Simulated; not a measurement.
Given:

Co:
```
Co
1.0
    0.00000     2.49550     2.49550
    2.49550     0.00000     2.49550
    2.49550     2.49550     0.00000
Co
2
Cartesian
  0.00000   0.00000   0.00000
  1.24775   1.24775   1.24775
```
The run is spin-polarised.

This is the PBEsol-relaxed structure.

### Question
All from the unnamed program at the PBEsol level (PAW), unless another level is named. Estimate the magnetic order.

### Answer
ferromagnetic.

Space group Fd-3m (diamond). The start of the workflow was typed in or built on a structure type; the Crystallography Open Database copy checked does not list it. It is not the phase usual at ambient conditions (space group No. 194). The PBEsol relaxation kept the symmetry of its start. At this level the phase is mechanically unstable. Spin order of the final state: ferromagnetic, chosen from 4 collinear starts compared on coarse meshes (ties went to the first, and starts can fall back to one state), not a proven ground state.

Potentials: the later of the program's two PAW sets.
